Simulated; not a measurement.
A starting guess for YGe2:

```xyz
6
Lattice="0.0000 4.6944 4.8553 2.7256 0.0000 4.8553 2.7256 4.6944 0.0000" Properties=species:S:1:pos:R:3 pbc="T T T"
Ge     2.7256     6.2294     4.8553
Ge     2.7256     3.1593     4.8553
Ge     4.0884     5.5065     7.2829
Ge     4.0884     8.5766     7.2829
Y      0.0000     0.0000     0.0000
Y      1.3628     2.3472     2.4276
```

Question: What pressure and largest force component does plane-wave PAW PBE find here?

Answer: 3.0 GPa and 0.29 eV/Å.

Question: Cell and atoms are relaxed under the start's symmetry. What changes?

Answer: The volume grows by 4.0 % and the energy changes by -40 meV/atom; space group Fddd. Structure at the end of this first relaxation, on a coarse k-mesh:
```xyz
6
Lattice="0.0000 4.6786 4.9208 2.8059 0.0000 4.9208 2.8059 4.6786 0.0000" Properties=species:S:1:pos:R:3 pbc="T T T"
Ge     2.8059     6.0155     4.9208
Ge     2.8059     3.3417     4.9208
Ge     4.2089     5.6810     7.3812
Ge     4.2089     8.3548     7.3812
Y      0.0000     0.0000     0.0000
Y      1.4030     2.3393     2.4604
```

The cell is a constructed one: a structure type filled with these elements; neither database checked (COD, Materials Project) lists it. Whether it is the stable phase at ambient conditions was not checked. Symmetry was held in the PBE relaxation; whether a distortion lowers the energy is not shown. The run is not spin-polarised.

Potentials: the later of the program's two PAW sets.
